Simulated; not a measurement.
The relaxed structure here is a generated cell of AlOs: the first start was made by placing the elements on the sites of a structure type, and the end was not matched to a known phase here, so it may be hypothetical.

One stationary structure of AlOs. Space group P4₂/mnm (No. 136). Level of theory: PBEsol (plane waves to 420 eV, PAW, scalar-relativistic).

Space group P4₂/mnm (No. 136); a = 4.968 Å, b = 4.968 Å, c = 4.978 Å, α = 90.00°, β = 90.00°, γ = 90.00°

```json
[
 {"atom": "Os", "site": "4g", "symmetry": "m.2m", "x": "0.1931", "y": "0.1931", "z": "0.5000"},
 {"atom": "Al", "site": "4f", "symmetry": "m.2m", "x": "0.1959", "y": "0.1959", "z": "0.0000"}
]
```

| Item | Result |
|---|---|
| Volume per atom | 15.36 Å³ |
| Density | 11.74 g/cm³ |
| Band gap | zero (metallic) |
| Density of states at the Fermi level | about 1.4 states/eV/atom (0.05 eV Fermi–Dirac broadening, 10×10×10 k-mesh) |
| Shortest distances | Al–Os 2.49 Å; Os–Os 2.71 Å; Al–Al 2.75 Å |
| k-mesh | 10×10×10 |

Band energies at high-symmetry points (eV from the Fermi level; labels of this space group; no spin-orbit coupling), from −5 eV up to 2.4 eV:

| point | energies |
|---|---|
| Γ | -4.32 -3.95 -3.57 -3.49 -3.15 -2.97 -2.45 -2.45 -2.39 -2.22 -1.48 -1.48 -1.30 -0.87 -0.87 -0.87 0.24 0.43 0.43 0.65 0.65 0.73 0.78 1.83 |
| X | -3.88 -3.88 -3.73 -3.73 -3.56 -3.56 -3.45 -3.45 -2.99 -2.99 -1.46 -1.46 -1.25 -1.25 -0.94 -0.94 0.05 0.05 0.09 0.09 1.24 1.24 1.94 1.94 |
| M | -4.25 -4.25 -3.79 -3.79 -3.72 -3.72 -3.60 -3.60 -3.18 -3.18 -1.72 -1.72 -0.90 -0.90 -0.58 -0.58 -0.22 -0.22 -0.17 -0.17 1.87 1.87 1.91 1.91 |
| Z | -4.52 -4.52 -3.49 -3.49 -3.45 -3.45 -3.28 -3.28 -2.90 -2.90 -2.13 -2.13 -0.90 -0.90 -0.55 -0.55 0.05 0.05 0.54 0.54 0.78 0.78 2.28 2.28 |
| R | -4.49 -4.49 -3.88 -3.88 -3.75 -3.75 -3.23 -3.23 -2.79 -2.79 -2.57 -2.57 -1.19 -1.19 -0.88 -0.88 -0.33 -0.33 0.51 0.51 2.02 2.02 |
| A | -4.86 -4.86 -3.38 -3.38 -3.24 -3.24 -2.92 -2.92 -2.33 -2.33 -1.18 -1.18 -0.70 -0.70 -0.06 -0.06 0.02 0.02 0.43 0.43 0.76 0.76 |

No spin polarisation in the result. A magnetic state may lie lower.

The run could not lose the symmetry of its start: the end is stationary, and may be a saddle point rather than a minimum.
